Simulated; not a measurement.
A geometry of TiCo away from equilibrium: step 12 of the relaxation of a generated cell, TiCo built in the AFLOW prototype AB_hP4_186_b_b (B4, as in ZnS). These are PBE (plane waves to 420 eV, PAW, scalar-relativistic) values and carry that method's errors. Γ-centred k-mesh 11×11×6 on the run's cell (coarser than for final values), Fermi–Dirac smearing 0.05 eV.

```yaml
crystal:
  lattice:
    - [3.89310, 0.00000, 0.00000]
    - [-1.94655, 3.37153, 0.00000]
    - [0.00000, 0.00000, 4.90004]
  atoms:
    - { symbol: Ti, position: [0.66667, 0.33333, 0.06260] }
    - { symbol: Ti, position: [0.33333, 0.66667, 0.56260] }
    - { symbol: Co, position: [0.66667, 0.33333, 0.56260] }
    - { symbol: Co, position: [0.33333, 0.66667, 0.06260] }
```
Spin-polarised start, with parallel moments on Co.

Problem. Which atoms carry the largest force, and which way does it point?

Solution. No atom: all forces are below 0.005 eV/Å; only the cell is out of equilibrium.

Problem. What is the pressure?

Solution. +7.0 GPa, compression positive.

Problem. How much energy per atom can still be gained by relaxing?

Solution. 0.04 eV/atom; the path ends in P6₃/mmc (No. 194).

No spin polarisation in the result: the starting moments vanished. A magnetic state may lie lower.

The run could not lose the symmetry of its start: the end is stationary, and may be a saddle point rather than a minimum.

The end of the path is a generated cell of TiCo: the first start was made by placing the elements on the sites of a structure type, and the end was not matched to a known phase here, so it may be hypothetical. Known forms of TiCo include space group No. 221.
